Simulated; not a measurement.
Q: CsCl (rock salt, Fm-3m) is relaxed with the unnamed program at the HSE06 level (PAW). What lattice parameters of the conventional cell result?

A: a = 7.040 Å.

Q: Is it a metal or does it have a gap at this level?

A: A gap of 6.13 eV.

The workflow started from a Materials Project entry (that database holds measured and hypothetical structures alike); the Crystallography Open Database files this formula in space group No. 225, but the cells were not matched. It is not the phase usual at ambient conditions (space group No. 221). The cell was relaxed with HSE06 under the symmetry of its start; whether a distortion lowers the energy is not shown. The hybrid was solved on a coarse mesh, the path and, where they were found, the r²SCAN edge points; its band edges are the extreme levels among these. Spin–orbit coupling is left out wherever it is not named.

Potentials: the earlier of the program's two PAW sets.
